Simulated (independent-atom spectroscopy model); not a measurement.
Angle-resolved photoemission from 5.4 nm Si₃N₄ on GaN

Simulated: angle-resolved photoelectron peak ratio of a uniform film on a substrate, with effective attenuation lengths from TPP-2M inelastic mean free paths (nominal band gaps) corrected for elastic scattering by the single-scattering albedo, Dirac-Hartree-Slater cross sections, magic-angle geometry in the dipole approximation. Angles are from the surface normal. Film Si₃N₄ (3 g/cm³) on GaN (6.15 g/cm³), photon energy 1486.7 eV, peaks Si 2s (film) and Ga 2p3/2 (substrate).

Attenuation lengths: 2.75 nm for the film peak in the film, 0.942 nm for the substrate peak in the film and 0.707 nm in the substrate.

The ratio is R = R∞·[1 − exp(−d/(L_f cos θ))]/exp(−d/(L_s cos θ)), with L_f and L_s the first two lengths and R∞ = 0.1527 the ratio of the bulk signals, which holds the third.

```
emission angle (°)  film/substrate ratio
                 0                  40.5
                10                  44.5
                20                  59.7
                30                   103
                40                   251
```
